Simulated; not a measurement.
**Bi: stiffness from a series of strains**

```yaml
crystal:
  lattice:
    - [2.27300, 1.31232, 3.95400]
    - [-2.27300, 1.31232, 3.95400]
    - [0.00000, -2.62463, 3.95400]
  atoms:
    - { symbol: Bi, position: [0.23389, 0.23389, 0.23389] }
    - { symbol: Bi, position: [0.76611, 0.76611, 0.76611] }
```

Atoms are numbered in the order listed.

The cell is a measured one (Crystallography Open Database entry 9009658); the temperature and pressure of the measurement aren't taken into account, and nothing was relaxed.

No spin–orbit coupling, which matters for the heavy atoms here.

All numbers below come from DFT, PBEsol, all-electron LAPW, scalar-relativistic.

The runs use a Γ-centred 10×10×10 k mesh, Fermi–Dirac smearing of 0.03 eV, basis error target 0.5 meV/atom, no spin polarisation.

The strain is applied along the Cartesian axes of the cell as listed (γ is the engineering shear, twice εxy = εyz = εzx). Fractional coordinates are held (clamped ions).

σ is the change of stress from the unstrained cell, whose pressure is -0.63 GPa (positive in compression); in σ tension is positive, so slopes are stress–strain coefficients at that pressure. In a metal the k mesh adds noise.

Only quantities that a quadratic follows smoothly over the whole series are listed; rougher ones are left out.

```tsv
γ	σxy (GPa)	σyz (GPa)
-0.0200	-0.16	-0.90
0.0000	0.00	0.00
0.0100	0.08	0.44
0.0200	0.16	0.87
```

Task: Fit the series and read off the stiffness at zero strain.

Result: Least-squares fits y = p0 + p1 x + p2 x² to the rows give σxy (GPa): p1 = 8, p2 = 5.4e-14; σyz (GPa): p1 = 44.3, p2 = -39.

Task: One run, at γ = -0.0100, is withheld. Predict its row.

Result: The fits give -0.08, -0.45; the run gave -0.08, -0.45.

Time and hardware: 5 timed runs behind this (inputs of 2 atoms) took 47 s to 3.9 min of wall time each (median 3.5 min), on one thread of Arm Neoverse V2 or Intel Xeon 6975P-C (Granite Rapids). Launch command: `dft run input.yaml --threads 1 --pin off --max-ram 3072MiB --backend cpu --events-out ev --progress --plain --runs-dir out`. The hosts were shared with other jobs. The program was a development build.
